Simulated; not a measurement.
An input and the part of its output that reports the observables at the nuclei.

The cell is a COD entry, ions relaxed with PBE at fixed cell.

```yaml
crystal:
  lattice:
    - [9.055, 0.0, 0.0]
    - [0.0, 4.635, 0.0]
    - [0.0, 0.0, 11.908]
  atoms:
    - { symbol: Rb, position: [0.6537265728, 0.1304554772, 0.6986247309] }
    - { symbol: Rb, position: [0.3462734272, 0.8695445228, 0.1986247309] }
    - { symbol: Rb, position: [0.8462734272, 0.6304554772, 0.1986247309] }
    - { symbol: Rb, position: [0.1537265728, 0.3695445228, 0.6986247309] }
    - { symbol: H, position: [0.3975841814, 0.7471142033, 0.7960611492] }
    - { symbol: H, position: [0.6024158186, 0.2528857967, 0.2960611492] }
    - { symbol: H, position: [0.1024158186, 0.2471142033, 0.2960611492] }
    - { symbol: H, position: [0.8975841814, 0.7528857967, 0.7960611492] }
    - { symbol: H, position: [0.2857952132, 0.3180639726, 0.9900261946] }
    - { symbol: H, position: [0.7142047868, 0.6819360274, 0.4900261946] }
    - { symbol: H, position: [0.2142047868, 0.8180639726, 0.4900261946] }
    - { symbol: H, position: [0.7857952132, 0.1819360274, 0.9900261946] }
    - { symbol: H, position: [0.6040909388, 0.8687545125, -0.0082812537] }
    - { symbol: H, position: [0.3959090612, 0.1312454875, 0.4917187463] }
    - { symbol: H, position: [0.8959090612, 0.3687545125, 0.4917187463] }
    - { symbol: H, position: [0.1040909388, 0.6312454875, -0.0082812537] }
    - { symbol: P, position: [0.5236720747, 0.4225716613, 0.9551219226] }
    - { symbol: P, position: [0.4763279253, 0.5774283387, 0.4551219226] }
    - { symbol: P, position: [0.9763279253, 0.9225716613, 0.4551219226] }
    - { symbol: P, position: [0.0236720747, 0.0774283387, 0.9551219226] }
    - { symbol: O, position: [0.3875381358, 0.3250503594, 0.0295085043] }
    - { symbol: O, position: [0.6124618642, 0.6749496406, 0.5295085043] }
    - { symbol: O, position: [0.1124618642, 0.8250503594, 0.5295085043] }
    - { symbol: O, position: [0.8875381358, 0.1749496406, 0.0295085043] }
    - { symbol: O, position: [0.4778542729, 0.528874857, 0.839786127] }
    - { symbol: O, position: [0.5221457271, 0.471125143, 0.339786127] }
    - { symbol: O, position: [0.0221457271, 0.028874857, 0.339786127] }
    - { symbol: O, position: [0.9778542729, 0.971125143, 0.839786127] }
    - { symbol: O, position: [0.631676868, 0.1674421504, 0.9475182044] }
    - { symbol: O, position: [0.368323132, 0.8325578496, 0.4475182044] }
    - { symbol: O, position: [0.868323132, 0.6674421504, 0.4475182044] }
    - { symbol: O, position: [0.131676868, 0.3325578496, 0.9475182044] }
    - { symbol: O, position: [0.5996830381, 0.6671162143, 0.0281937364] }
    - { symbol: O, position: [0.4003169619, 0.3328837857, 0.5281937364] }
    - { symbol: O, position: [0.9003169619, 0.1671162143, 0.5281937364] }
    - { symbol: O, position: [0.0996830381, 0.8328837857, 0.0281937364] }
    - { symbol: F, position: [0.3393135566, 0.899480622, 0.7512406842] }
    - { symbol: F, position: [0.6606864434, 0.100519378, 0.2512406842] }
    - { symbol: F, position: [0.1606864434, 0.399480622, 0.2512406842] }
    - { symbol: F, position: [0.8393135566, 0.600519378, 0.7512406842] }
kpoints:
  mp_grid: { grid: [3, 5, 2] }
scf:
  occupations: { method: fermi_dirac, width: 0.02 }
hamiltonian:
  xc: r2scan
  pseudopotentials: { kind: paw }
output:
  forces: true
  stress: true
  populations: true
  efg:
    quadrupole_moments_barn: { Rb: 0.1335, H: 0.00285783, O: -0.02558 }
    contact_densities: true
```

```sh
dft run input.yaml --threads 1 --pin off --max-ram 3072MiB --backend cpu --events-out ev --progress --plain --runs-dir out
```

Of the output, the block on the nuclei alone is shown; the set-up, the SCF iterations, energies, forces and stress are cut. One atom of each set with nearly equal values is shown.

```
--- PAW observables at the nuclei: V_zz in 10²¹ V/m², potentials from the cell's mean, atoms counted from 1 ---
  atom   1  Rb V_zz =    -3.223363   η = 0.7127   by run symmetry: allowed   C_q = -10.4051 MHz
            electrostatic potential = -5303.139204 V   contact ρ = 361684.890114 e/Å³
  atom   5  H  V_zz =    +1.422822   η = 0.0212   by run symmetry: allowed   C_q = +0.0983 MHz
            electrostatic potential = -34.762570 V   contact ρ = 2.207264 e/Å³
  atom   9  H  V_zz =    +1.870987   η = 0.1232   by run symmetry: allowed   C_q = +0.1293 MHz
            electrostatic potential = -34.904943 V   contact ρ = 2.413865 e/Å³
  atom  13  H  V_zz =    +1.942393   η = 0.1181   by run symmetry: allowed   C_q = +0.1342 MHz
            electrostatic potential = -34.893246 V   contact ρ = 2.432327 e/Å³
  atom  17  P  V_zz =    -2.812719   η = 0.3679   by run symmetry: allowed
            electrostatic potential = -1485.407448 V   contact ρ = 15982.450323 e/Å³
  atom  21  O  V_zz =   +11.358959   η = 0.7414   by run symmetry: allowed   C_q = -7.0258 MHz
            electrostatic potential = -617.319192 V   contact ρ = 2150.313584 e/Å³
  atom  25  O  V_zz =    +9.611793   η = 0.1395   by run symmetry: allowed   C_q = -5.9451 MHz
            electrostatic potential = -618.188507 V   contact ρ = 2151.189116 e/Å³
  atom  29  O  V_zz =    +9.213026   η = 0.3028   by run symmetry: allowed   C_q = -5.6985 MHz
            electrostatic potential = -618.050407 V   contact ρ = 2151.160661 e/Å³
  atom  33  O  V_zz =   +11.412009   η = 0.7651   by run symmetry: allowed   C_q = -7.0586 MHz
            electrostatic potential = -617.275607 V   contact ρ = 2150.327940 e/Å³
  atom  37  F  V_zz =   +15.657516   η = 0.0396   by run symmetry: allowed
            electrostatic potential = -734.851208 V   contact ρ = 3119.852703 e/Å³
```

The run took 4.8 min of wall time (4.8 min of CPU time) and 1.9 GiB at its peak, on 1 thread of Arm Neoverse V1 (aarch64; 8 cores open to the job, memory cap 3.0 GiB, no GPU), a shared host with a load of 0.3 a core.

The largest force is 0.6 eV/Å, so the atoms aren't at the calculated equilibrium and relaxing them would move these values. Without spin–orbit coupling (the program notes it for Rb) the gradients can shift by some per cent, and by up to a factor of two, as the program warns. The entry's hydrogen positions were far off; the other atoms hardly move on relaxation.
